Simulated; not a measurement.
**How far is this TePb₃Se₂ from the hull?**

All numbers below come from an electronic-structure code, DFT PBE, scalar-relativistic, plane waves, PAW. All cells share a 420 eV cutoff and Γ-centred k meshes spaced at most about 0.3 Å⁻¹ (2π included). No spin polarisation.

Energies over the elements count from the elements' standard structures at the same level, with no fitted energy shifts.

Temperature and zero-point effects are left out. No dispersion correction is applied, so the spacing and binding between layers, chains or molecules are poorly described (TePb3Se2 C2/c). Spin–orbit coupling, which can matter for Pb and Te, is left out. The reference forms of Se and Te are held partly by dispersion forces, which this level lacks.

The competitors are the elements and 6 reference phases of this chemical system (from databases or known types: PbSe, Te3Se, TePb, TePb2Se, TeSe, TeSe2), relaxed at the same level; other known phases may be missing.

The candidate was reached from: Te/Se ordered on a cell of PbSe.

```cif
data_structure
_symmetry_space_group_name_H-M 'P 1'
_symmetry_Int_Tables_number 1
_cell_length_a 8.2183
_cell_length_b 8.2183
_cell_length_c 6.3822
_cell_angle_alpha 102.639
_cell_angle_beta 102.639
_cell_angle_gamma 103.527
_cell_volume 392.04
loop_
_atom_site_label
_atom_site_type_symbol
_atom_site_fract_x
_atom_site_fract_y
_atom_site_fract_z
_atom_site_occupancy
Te1 Te 0.86372 0.13628 0.75000 1
Te2 Te 0.13628 0.86372 0.25000 1
Pb1 Pb 0.76785 0.54211 0.08899 1
Pb2 Pb 0.45789 0.23215 0.41101 1
Pb3 Pb 0.10105 0.89895 0.75000 1
Pb4 Pb 0.89895 0.10105 0.25000 1
Pb5 Pb 0.54211 0.76785 0.58899 1
Pb6 Pb 0.23215 0.45789 0.91101 1
Se1 Se 0.56444 0.77859 0.07403 1
Se2 Se 0.22141 0.43556 0.42597 1
Se3 Se 0.77859 0.56444 0.57403 1
Se4 Se 0.43556 0.22141 0.92597 1
```

Question: Is it stable, and against what?

Answer: Not stable. Its formation energy is -0.452 eV/atom. The lowest competing mixture at this composition is this:

```json
{"phase": "PbSe", "space group": "Fm-3m (No. 225)", "source": "Materials Project", "share of atoms": "0.6667", "ΔE_f (eV/atom)": "-0.565"}
{"phase": "TePb", "space group": "Fm-3m (No. 225)", "source": "textbook type", "share of atoms": "0.3333", "ΔE_f (eV/atom)": "-0.408"}
```

The mixture lies at -0.513 eV/atom, and the candidate lies 61 meV/atom above it. The candidate matches no cell in the subsets of the Crystallography Open Database and the Materials Project at hand. It is metastable at best. Shaken at random and relaxed again on a coarse mesh it fell by about 59 meV/atom, so it probably isn't a firm minimum.
